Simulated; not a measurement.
Co: collinear spin orders tried at one geometry (relaxed with r²SCAN+D4), each a single point on a coarse k-mesh and not all checked for lower states; arrows give the direction of each atom's spin.

A (↑ ↑):
```yaml
crystal:
  lattice:
    - [2.43890, 0.00000, 0.00000]
    - [-1.21945, 2.11215, 0.00000]
    - [0.00000, 0.00000, 30.00000]
  atoms:
    - { symbol: Co, position: [0.33333, 0.66667, 0.46835] }
    - { symbol: Co, position: [0.66667, 0.33333, 0.53165] }
```

B (↑ ↑ ↓ ↓):
```yaml
crystal:
  lattice:
    - [2.43890, 0.00000, 0.00000]
    - [0.00000, 4.22430, 0.00000]
    - [0.00000, 0.00000, 30.00000]
  atoms:
    - { symbol: Co, position: [0.50000, 0.83333, 0.46835] }
    - { symbol: Co, position: [0.50000, 0.16667, 0.53165] }
    - { symbol: Co, position: [0.00000, 0.33333, 0.46835] }
    - { symbol: Co, position: [0.00000, 0.66667, 0.53165] }
```

C (↑ ↑ ↓ ↓):
```yaml
crystal:
  lattice:
    - [2.43890, 0.00000, 0.00000]
    - [0.00000, 4.22430, 0.00000]
    - [0.00000, 0.00000, 30.00000]
  atoms:
    - { symbol: Co, position: [0.75000, 0.58333, 0.46835] }
    - { symbol: Co, position: [0.25000, 0.41667, 0.53165] }
    - { symbol: Co, position: [0.25000, 0.08333, 0.46835] }
    - { symbol: Co, position: [0.75000, 0.91667, 0.53165] }
```

D (↑ ↓):
```yaml
crystal:
  lattice:
    - [2.43890, 0.00000, 0.00000]
    - [-1.21945, 2.11215, 0.00000]
    - [0.00000, 0.00000, 30.00000]
  atoms:
    - { symbol: Co, position: [0.33333, 0.66667, 0.46835] }
    - { symbol: Co, position: [0.66667, 0.33333, 0.53165] }
```

Question: Order them by energy (lowest first) at the unnamed level the program at the r²SCAN+D4 level (PAW).

Answer: A (0 meV/atom), D (306 meV/atom), C (363 meV/atom), B (395 meV/atom)

Space group P-3m1 (two close-packed planes of Co, the strongly buckled limit of a honeycomb). The layer was typed in or built on a layer type; whether it exists free-standing was not checked. The r²SCAN+D4 relaxation kept the symmetry of its start; its stability against distortions is not shown here. The runs shown start from the spins given; the last run of the workflow is ferromagnetic, chosen from 4 collinear starts compared on coarse meshes (ties went to the first, and starts can fall back to one state), not a proven ground state. The pairwise dispersion correction was not fitted to metals.

Potentials: the later of the program's two PAW sets.
